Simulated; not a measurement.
**ZrSi: a jump of Ru**

Level of theory: DFT PBE, scalar-relativistic, plane waves, PAW. Run with 420 eV cutoff, 3×3×3 k-mesh, Gaussian smearing of 0.10 eV, no spin polarisation.

Host crystal, relaxed:

```
Zr Si
1.0
     1.88577   -4.98073    0.00000
     1.88577    4.98073    0.00000
     0.00000    0.00000    3.77009
Zr Si
2 2
Direct
  0.35487 0.64513 0.75000
  0.64513 0.35487 0.25000
  0.07859 0.92141 0.75000
  0.92141 0.07859 0.25000
```

In a supercell of 24 host sites, Ru trades places with a neighbouring Zr vacancy, moving 3.45 Å between the relaxed ends. Climbing-image nudged elastic band at fixed cell with images 0 (start) to 6 (end), the path measured over all atoms, converged to 0.05 eV/Å; the order of the saddle wasn't checked, and the small cell leaves errors of about a tenth of an eV.

Supercell rows in host cell vectors: 1 2 0; -2 -1 0; 0 0 2. Ru was set at (0.355, 0.645, 0.750) of the host cell.

At the relaxed start Ru has 1 Si at 2.58 Å, 1 Si at 2.60 Å, 1 Si at 2.61 Å, 1 Si at 2.65 Å, 1 Si at 2.68 Å, 1 Si at 2.86 Å, 1 Si at 3.02 Å.

Problem. How high is the barrier, and where does the atom pass?

Solution. 2.34 eV at image 3, where Ru has 2 Si at 2.32 Å, 2 Zr at 3.14 Å, 2 Zr at 3.16 Å, 2 Si at 3.18 Å.

Cost: 1 run of about 29 core-minutes, on Oxide Virtual Turin-like Processor (Zen 5) (shared hosts).